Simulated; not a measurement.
CsSnBr3 (cubic perovskite)

```xyz
5
Lattice="5.8962 0.0000 0.0000 0.0000 5.8962 0.0000 0.0000 0.0000 5.8962" Properties=species:S:1:pos:R:3 pbc="T T T"
Cs     0.0000     0.0000     0.0000
Sn     2.9481     2.9481     2.9481
Br     0.0000     2.9481     2.9481
Br     2.9481     2.9481     0.0000
Br     2.9481     0.0000     2.9481
```

Scan: atom 5 (Br, nearest neighbour Sn at 2.948 Å; its periodic images, 5.9 Å or more away, move with it) is displaced along Cartesian z, direction (0.000, 0.000, 1.000) in Cartesian axes, by s. The other atoms stay.

All values below come from PBE (plane waves to 420 eV, PAW, scalar-relativistic). k mesh 5×5×5 (Γ-centred), Fermi-Dirac smearing 0.05 eV. Energies are smeared free energies. CsSnBr3 was placed on the cubic-perovskite prototype; in this space group it isn't among the measured cells at hand, so whether it has been observed is unchecked. CsSnBr3 was relaxed with its symmetry unable to fall. The PAW data are the program's earlier set. The zero of ΔE is the undisplaced structure.

```
s (Å)   ΔE (meV/cell)
------  -------------
-0.880          201.7
-0.704          116.6
-0.528           60.3
-0.352       withheld
-0.176            6.1
0.000             0.0
0.176             6.1
0.352        withheld
0.528            60.3
0.704           116.6
0.880           201.7
```

**Question.** Fit an even polynomial form (powers 2, 4) to the given rows and predict ΔE at s = -0.352.

**Answer.** Least squares on the 9 given rows: ΔE = (191.0)·s² + (89.59)·s⁴, in meV/cell with s in Å; root-mean-square residual 0.08 meV/cell. At -0.352 the fit gives 25.0 meV/cell; the calculation gives 25.2 meV/cell, so the interpolation is off by -0.2 (-0.8 %). The quadratic term alone would give 23.7 meV/cell.

(A displaced cell: forces are minus the slopes of the energy, force constants its curvatures, and phonons follow from these.)
